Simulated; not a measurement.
SiOs (CsCl type), relaxed with PBEsol (plane waves, PAW): a = 2.934 Å, b = 2.934 Å, c = 2.934 Å, α = 90.00°, β = 90.00°, γ = 90.00°.

ΔH_f (eV/atom): -0.41
B₀ by P(V) fit (GPa): 308

Task: The same phase is relaxed and computed with r²SCAN in the same code. What are the cell and these values now?

Result: a = 2.9354 Å, b = 2.9354 Å, c = 2.9354 Å, α = 90.00°, β = 90.00°, γ = 90.00°.

* **ΔH_f (eV/atom)**: -0.35
* **B₀ by P(V) fit (GPa)**: 316

Standing as an ambient phase not checked: SiOs, CsCl type. All cells were relaxed under the symmetry of their starts (and spin orders); stability against distortions was not tested throughout. Rows with no word on spin ran without spin polarisation. Spin–orbit coupling is left out wherever it is not named.

Potentials: the later of the program's two PAW sets.

The program is a plane-wave DFT code.

Formation energies count from the lowest solids of the elements computed at the same level, not from gases.
